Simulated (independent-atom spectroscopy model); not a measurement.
# Microprobe k-ratios of DyAg

Material: DyAg, density 9.441 g/cm³ (from a cell in the Crystallography Open Database). k-ratios are calculated against notional pure-element standards by Monte Carlo with 8000 tracks; absorption is included, secondary fluorescence is not, and H to Be give no line.

Beam 15 keV at normal incidence, take-off angle 52.5°.

| line | mass share (%) | k-ratio | k / mass fraction | escaping fraction | mean depth (nm) |
| --- | --- | --- | --- | --- | --- |
| Dy Lα | 60.1 | 0.567 | 0.94 | 0.96 | 140 |
| Ag Lα | 39.9 | 0.378 | 0.95 | 0.81 | 180 |

Run: 0.53 s of CPU time on 1 thread of Intel(R) Xeon(R) Processor @ 2.60GHz (shared host), peak memory 0.87 GiB. The time includes the standards where they had not yet been cached.
